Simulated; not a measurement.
CsCaCl3:
```
CELL_PARAMETERS angstrom
     -3.82432     3.82432     5.41000
      3.82432    -3.82432     5.41000
      3.82432     3.82432    -5.41000
ATOMIC_POSITIONS crystal
  Cs 0.75000 0.25000 0.50000
  Cs 0.25000 0.75000 0.50000
  Ca 0.00000 0.00000 0.00000
  Ca 0.50000 0.50000 0.00000
  Cl 0.74372 0.24372 0.98744
  Cl 0.25628 0.75628 0.01256
  Cl 0.24372 0.25628 0.50000
  Cl 0.75628 0.74372 0.50000
  Cl 0.25000 0.25000 0.00000
  Cl 0.75000 0.75000 0.00000
```

Relaxed with r²SCAN. Special points in fractions of this cell's reciprocal vectors: Γ (0.000, 0.000, 0.000); X (0.000, 0.000, 0.500); P (0.250, 0.250, 0.250); N (0.000, 0.500, 0.000); M (0.500, 0.500, -0.500); S (0.375, 0.625, -0.375); S0 (-0.375, 0.375, 0.375); R (-0.250, 0.250, 0.500); G (0.500, 0.500, -0.250).

Problem. List the band energies nearest the valence-band maximum at these points for r²SCAN with spin–orbit coupling in a plane-wave PAW code.

Solution. In eV from the valence-band maximum; about four levels below and three above (degenerate sets whole), none deeper than 8.9 eV; points with the same levels are listed once.

| k | below | above |
|---|---|---|
| Γ | 0.00 0.00 0.00 0.00 | 6.12 6.12 6.12 6.12 |
| X | -0.37 -0.37 -0.03 -0.03 | 6.36 6.36 7.33 7.33 7.33 7.33 |
| P | -0.24 -0.24 -0.24 -0.24 | 6.80 6.80 6.80 6.80 |
| N | -0.29 -0.29 -0.29 -0.29 | 6.99 6.99 6.99 6.99 |
| M | -0.37 -0.37 -0.03 -0.03 | 6.36 6.36 7.30 7.30 |
| S | -0.41 -0.41 -0.13 -0.13 | 6.59 6.59 7.14 7.14 |

Space group I4/mcm (nearly cubic perovskite). The workflow started from a Materials Project entry (that database holds measured and hypothetical structures alike); the Crystallography Open Database copy checked does not list it. Its standing as an ambient phase is unchecked. The cell lies within 0.15 Å of space group Pm-3m (cubic perovskite), so the lower symmetry may be a remainder of the relaxation. The r²SCAN relaxation kept the symmetry of its start; its stability against distortions is not shown here.

Potentials: the later of the program's two PAW sets.
